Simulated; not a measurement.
# Order or clustering in the alloy of ZnSe and BeSe, share of BeSe 0.375

Calculated with an electronic-structure code (density functional theory, PAW, plane waves); no spin–orbit coupling unless a column names it. Zincblende supercells of 64 atoms, Be12Zn20Se32, each with another arrangement on the 32 mixed sites. Volume and atoms (shape held) were relaxed with PBEsol at the single k point (¼, ¼, ¼) without its symmetry partners. A random alloy has 0.469 of its neighbour pairs on the mixed sites unlike.

| cell | made as | unlike share, first neighbours | second neighbours |
| --- | --- | --- | --- |
| A | unlike neighbours preferred | 0.573 | 0.375 |
| B | random | 0.510 | 0.458 |
| C | clustered | 0.365 | 0.375 |
| D | quasirandom | 0.469 | 0.500 |
| E | random | 0.438 | 0.458 |

Q: Which arrangement is likely lowest, and does the alloy prefer like or unlike neighbours?

A: PBEsol: A.

```tsv
cell	PBEsol (meV per atom above the lowest)	volume per atom (Å³)
A	0.0	20.13
B	4.9	20.16
C	8.7	20.20
D	3.9	20.15
E	6.8	20.18
```

By PBEsol the spread is 0.56 eV for the cell, 46 meV per atom of the rarer kind; kT is 26 meV at 300 K and 86 meV at 1000 K. The PBEsol energy falls as the share of unlike first neighbours grows (correlation -0.94), so within this cell unlike neighbours are preferred.

One sample of each arrangement in one small cell. Such cells bear on short-range order within one coherent crystal, not on whether the alloy separates into two; ordered cells could also gain by a change of shape or angles that was held.

Cost: 5 timed runs behind this (inputs of 64 atoms) needed 14 to 28 s of wall time each (median 16 s), on one NVIDIA H100 GPU, with 4 threads of AMD EPYC 7R13. Launch command of the longest: `dft run in.yaml --threads 4 --pin off --max-ram 61750MiB --runs-dir r --events-out ev --progress --plain --backend cuda --devices 0, --max-vram 37GiB`. The hosts were shared with other jobs. The program was a development build.
